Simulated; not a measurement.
MgSe:
```yaml
crystal:
  lattice:
    - [0.00000, 2.99755, 2.99755]
    - [2.99755, 0.00000, 2.99755]
    - [2.99755, 2.99755, 0.00000]
  atoms:
    - { symbol: Se, position: [0.75000, 0.75000, 0.75000] }
    - { symbol: Mg, position: [0.00000, 0.00000, 0.00000] }
```

Cartesian axes are those of the cell as given.

Q: Give the high-frequency dielectric tensor and the Born effective charge tensors of the independent atoms from DFPT, PBE in a plane-wave PAW code.

A: 
ε∞:
```
4.67  0.00  0.00
0.00  4.67  0.00
0.00  0.00  4.67
```
Z* of atom 1 (Se), rows: field, columns: displacement, in e:
```
-1.91   0.00   0.00
 0.00  -1.91   0.00
 0.00   0.00  -1.91
```
Z* of atom 2 (Mg), rows: field, columns: displacement, in e:
```
1.91  0.00  0.00
0.00  1.91  0.00
0.00  0.00  1.91
```

Static charges for comparison (Bader): Se1 -1.60, Mg2 +1.60 e. Born charges measure polarisation by displacement and can exceed these by far.

Space group F-43m (zinc blende). A made-up cell: these elements were put on the sites of a structure type; the Crystallography Open Database copy checked does not list it. COD files the formula under space group No. 225. Its standing as an ambient phase is unchecked. Symmetry was held in the PBE relaxation; its stability against distortions is not shown here. Scalar-relativistic: spin–orbit coupling is off unless named, which matters more the heavier the elements.

Potentials: the later of the program's two PAW sets.
